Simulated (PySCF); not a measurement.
## What different calculations give for CH3Cd+ (SMILES [CH3][Cd+])

**Molecular properties.** Highest occupied level: -15.26 eV (CAM-B3LYP/def2-TZVPD, PySCF) [1]. Highest occupied level: -14.75 eV (M06-2X/def2-TZVPD, PySCF) [1]. Highest occupied level: -13.30 eV (PBE/def2-TZVPD, PySCF) [1]. Highest occupied level: -14.01 eV (PBE0/def2-TZVPD, PySCF) [1]. Highest occupied level: -13.33 eV (r2SCAN/def2-TZVPD, PySCF) [1]. Mean static polarisability: 41.4 bohr³ (CAM-B3LYP/def2-TZVPD, PySCF) [1]. Mean static polarisability: 42.0 bohr³ (M06-2X/def2-TZVPD, PySCF) [1]. Mean static polarisability: 40.2 bohr³ (PBE/def2-TZVPD, PySCF) [1]. Mean static polarisability: 40.9 bohr³ (PBE0/def2-TZVPD, PySCF) [1]. Mean static polarisability: 41.0 bohr³ (r2SCAN/def2-TZVPD, PySCF) [1]. Orbital gap: 7.08 eV (CAM-B3LYP/def2-TZVPD, PySCF) [1]. Orbital gap: 6.41 eV (M06-2X/def2-TZVPD, PySCF) [1]. Orbital gap: 3.35 eV (PBE/def2-TZVPD, PySCF) [1]. Orbital gap: 4.98 eV (PBE0/def2-TZVPD, PySCF) [1]. Orbital gap: 3.63 eV (r2SCAN/def2-TZVPD, PySCF) [1].

[1] gas phase, geometry B3LYP-D3(BJ)/def2-TZVP.

Read each number with its level of theory.
